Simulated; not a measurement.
**Calculated with an electronic-structure code: MnSe, relaxation**

Input:

```yaml
crystal:
  lattice:
    - [5.56586134, 2.78293067, 2.78293067]
    - [2.78293067, 5.56586134, 2.78293067]
    - [2.78293067, 2.78293067, 5.56586134]
  atoms:
    - { symbol: Mn, position: [0.0, 0.0, 0.0], spin: 5.0 }
    - { symbol: Mn, position: [0.5, 0.5, 0.5], spin: -5.0 }
    - { symbol: Se, position: [0.25, 0.25, 0.25] }
    - { symbol: Se, position: [0.75, 0.75, 0.75] }
kpoints:
  mp_grid: { grid: [6, 6, 6], shift: [0, 0, 0] }
magnetization:
  spin_polarized: true
scf:
  occupations: { method: fermi_dirac, width: 0.0117 }
  lower_state_search: "off"
hamiltonian:
  pseudopotentials: { kind: paw }
  xc: r2scan
basis:
  ecutwfc: 500
  fft_grid_basis: typed
relax:
  max_steps: 80
  cell: { p_target: 0.0 }
  f_tol: 0.03
output:
  forces: true
  stress: true
  eigenvalues: true
  bader: true
  populations: true
  elf: true
  write_potential: true
  volumetric_format: npy
  dos:
    e_range: [-12, 8]
    de: 0.05
    projected: { site_lists: { Mn: [Mn], Se: [Se] } }
checkpoint:
  read: saved_state
```

Run with:

```bash
dft run input.yaml --threads 2 --pin off --max-ram 4096MiB --backend cpu --events-out ev --progress --plain --runs-dir out
```

Origin of the cell: a known structure type with other elements, at an estimated volume, so it need not be a known compound.

The saved state is a converged single point of the same cell, with its larger moments on Mn1 up, Mn2 down.

Steps («new basis» is an SCF on plane waves selected anew at the same cell):

```csv
step,ΔF (meV/atom),max force component (eV/Å),P (GPa),volume (Å³),SCF iterations,step was
1,0.0,0.000,-4.83,86.21,9,accepted
2,-15.8,0.000,3.94,75.93,10,accepted
3,-26.5,0.000,-0.42,80.23,9,accepted
4,-26.7,0.000,-0.03,79.79,6,accepted
5,-26.1,0.000,-0.05,79.79,11,new basis
6,-26.1,0.000,0.00,79.73,6,accepted
7,-26.1,0.000,0.00,79.73,6,new basis
```

Step 1, with forces in eV/Å:

```xyz
4
Lattice="5.566 2.783 2.783 2.783 5.566 2.783 2.783 2.783 5.566" Properties=species:S:1:pos:R:3:forces:R:3 pbc="T T T" step=1
Mn    0.000    0.000    0.000    0.000    0.000    0.000
Mn    5.566    5.566    5.566    0.000    0.000    0.000
Se    2.783    2.783    2.783    0.000    0.000    0.000
Se    8.349    8.349    8.349    0.000    0.000    0.000
```

Step 2, with forces in eV/Å:

```xyz
4
Lattice="5.327 2.655 2.655 2.655 5.327 2.655 2.655 2.655 5.327" Properties=species:S:1:pos:R:3:forces:R:3 pbc="T T T" step=2
Mn    0.000    0.000    0.000    0.000    0.000    0.000
Mn    5.319    5.319    5.319    0.000    0.000    0.000
Se    2.659    2.659    2.659    0.000    0.000    0.000
Se    7.978    7.978    7.978    0.000    0.000    0.000
```

Step 3, with forces in eV/Å:

```xyz
4
Lattice="5.429 2.709 2.709 2.709 5.429 2.709 2.709 2.709 5.429" Properties=species:S:1:pos:R:3:forces:R:3 pbc="T T T" step=3
Mn    0.000    0.000    0.000    0.000    0.000    0.000
Mn    5.424    5.424    5.424    0.000    0.000    0.000
Se    2.712    2.712    2.712    0.000    0.000    0.000
Se    8.135    8.135    8.135    0.000    0.000    0.000
```

Step 7, with forces in eV/Å:

```xyz
4
Lattice="5.417 2.703 2.703 2.703 5.417 2.703 2.703 2.703 5.417" Properties=species:S:1:pos:R:3:forces:R:3 pbc="T T T" step=7
Mn    0.000    0.000    0.000    0.000    0.000    0.000
Mn    5.412    5.412    5.412    0.000    0.000    0.000
Se    2.706    2.706    2.706    0.000    0.000    0.000
Se    8.118    8.118    8.118    0.000    0.000    0.000
```

```
Free energy lowered by                                                                 : 26.1 meV/atom
Volume change                                                                          : -7.51 %
Final pressure                                                                         : 0.00 GPa
Relaxation steps listed                                                                : 7
Formation energy (elements under the same functional, gases as molecules, uncorrected) : -0.954 eV/atom
Gap on the mesh                                                                        : 1.51 eV
Site moments at the end (small spheres, which read low)                                : Mn1 +4.4, Mn2 -4.4 μB
Total moment                                                                           : 0.00 μB
```

Caveats: the relaxation held the start's symmetry, so the end may be a saddle point.

The run took 3 min on 2 threads of Arm Neoverse V1 (shared host), peak memory 1.2 GiB, from a saved density.
